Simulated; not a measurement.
## MoAs2, first-principles data

MoAs$_{2}$:
```xyz
6
Lattice="4.5730 1.6634 0.0000 -4.5730 1.6634 0.0000 -3.7821 0.0000 6.7778" Properties=species:S:1:pos:R:3 pbc="T T T"
Mo    -2.5308     1.6634     2.0253
Mo    -1.2513     1.6634     4.7524
As     1.2166     1.6634     0.2208
As    -4.9988     1.6634     6.5570
As     1.3887     1.6634     4.1089
As    -5.1708     1.6634     2.6688
```

Space group C2/m (No. 12); conventional cell a = 9.1459 Å, b = 3.3267 Å, c = 7.7616 Å, α = 90.00°, β = 119.16°, γ = 90.00°.

Method: plane-wave PAW PBE. Structure relaxed to zero pressure with the same functional. Other levels are named where they apply.

**Cell and energy**

| Item | Result |
|---|---|
| Volume per atom | 17.18 Å³ |
| Density | 7.92 g/cm³ |
| Formation energy from the elements (no fitted shifts) | -0.25 eV/atom |

**Electronic structure**

| Property | Value |
|---|---|
| Electronic character | metallic (no gap) |
| Density of states at the Fermi level | 0.36 states/eV per atom (mean over ±0.08 eV) |

The workflow started from a Materials Project entry (that database holds measured and hypothetical structures alike); the Crystallography Open Database copy checked does not list it. COD files the formula under space group No. 5, so this cell is another polymorph or a model. Whether it is the stable phase at ambient conditions was not checked. The cell was relaxed with PBE under the symmetry of its start; its stability against distortions is not shown here. No spin polarisation was allowed. The references are the lowest solids computed at this level, not always the standard phases. Scalar-relativistic: spin–orbit coupling is off unless named, which matters more the heavier the elements.

Potentials: the earlier of the program's two PAW sets.
